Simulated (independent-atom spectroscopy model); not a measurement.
## Electron backscattering and penetration of La₂CdAu₂

Material: La₂CdAu₂, density 9.787 g/cm³ (from a DFT-relaxed cell). Monte Carlo simulation with 6000 electron tracks, free-atom Dirac elastic cross sections and the Joy-Luo stopping power; no straggling, secondaries or channelling.

Beam tilt 45° from the normal.

| beam (keV) | backscatter coefficient | mean exit energy / beam energy | depth holding 99 % of tracks (nm) | median deposition depth (nm) | radius holding 90 % of exits (nm) |
| --- | --- | --- | --- | --- | --- |
| 3 | 0.51 | 0.75 | 59 | 15 | 30 |
| 10 | 0.53 | 0.79 | 330 | 86 | 170 |
| 50 | 0.56 | 0.81 | 4200 | 1100 | 2200 |

Run: 1.9 s of CPU time on 1 thread of Intel(R) Xeon(R) Processor @ 2.60GHz (shared host), peak memory 0.87 GiB.
